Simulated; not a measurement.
Q: Monolayer WP4Si2 (MA2Z4 (prismatic core, outer Z over the empty site)-type, P-6m2 in the vacuum cell, 7 atoms) is relaxed with DFT-PBE with PAW potentials. What in-plane lattice and thickness result?

A: a = 3.478 Å; 9.37 Å between the outermost nuclei.

Band gap: 0.52 eV (direct). Valence-band maximum: at K. Conduction-band minimum: at K. Ionisation potential (Kohn–Sham): 5.06 eV. Electron affinity (Kohn–Sham): 4.54 eV. Hole effective mass, in the valley at K: 0.22 mₑ. Electron effective mass with spin–orbit coupling, in the valley at K: 0.094 mₑ. Hole effective mass with spin–orbit coupling, in the valley at K: 0.10 mₑ. Gap with spin–orbit coupling: 0.28 eV.

The layer was typed in or built on a layer type; whether it exists free-standing was not checked. The PBE relaxation kept the symmetry of its start; its stability against distortions is not shown here. No spin polarisation was allowed. Scalar-relativistic: spin–orbit coupling is off unless named, which matters more the heavier the elements.

Potentials: the later of the program's two PAW sets.
